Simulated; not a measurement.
Phonons of a relaxed structure of Ti by density-functional perturbation theory (low response-accuracy setting, no LO–TO term) at Γ and zone-boundary points with q components 0 or ½ of the primitive reciprocal vectors. Computed with PBEsol (plane waves to 420 eV, PAW, scalar-relativistic). Γ-centred k-mesh 18×18×10, Fermi–Dirac smearing 0.05 eV. The values are rounded to 5 cm⁻¹; in metals and narrow-gap cells they move by 10 % and more with mesh and smearing.

```
CELL_PARAMETERS angstrom
      2.90062     0.00000     0.00000
     -1.45031     2.51201     0.00000
      0.00000     0.00000     4.59025
ATOMIC_POSITIONS crystal
  Ti 0.33333 0.66667 0.25000
  Ti 0.66667 0.33333 0.75000
```

Space group P6₃/mmc (No. 194), hcp (Mg type).

```
q            wavenumbers (cm⁻¹; i marks imaginary)
-----------  -------------------------------------
Γ                            0 (×3), 125 (×2), 190
M (½, 0, 0)           105, 115, 220, 230, 250, 260
A (0, 0, ½)                      90 (×4), 195 (×2)
L (½, 0, ½)                     180 (×4), 280 (×2)
```

No instability shows at these points (nothing beyond 15i cm⁻¹, the threshold used here). Other wavevectors were not sampled, so this does not prove stability.

No spin polarisation in the result.
